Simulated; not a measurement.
A: hypothetical YSi (rock salt), a = b = c = 5.834 Å, α = β = γ = 90.00°
B: CdS (zinc blende), a = b = c = 5.878 Å, α = β = γ = 90.00°
C: Mo (bcc, W type), a = 3.1506 Å, b = 3.1506 Å, c = 3.1506 Å, α = 90.00°, β = 90.00°, γ = 90.00°

Scan: energy over volume and axial ratio (atoms clamped). One method and one kind of scan serve all of them; meshes and ranges differ. All were relaxed with their symmetry unable to fall. Mo is run without spin polarisation. YSi is run without spin polarisation. YSi was placed on the rocksalt prototype; in this space group it isn't among the measured cells at hand, so it is a hypothetical phase, unless it forms under other conditions.

Q: Put the candidates in order of shear modulus C′ = (C11 − C12)/2 (fitted), highest first, for r2SCAN (plane waves to 500 eV, PAW, scalar-relativistic).

A: C (156 GPa), A (72 GPa), B (9 GPa)

(Under strain, the slope of the energy per volume gives the stress and its curvature an elastic modulus.)
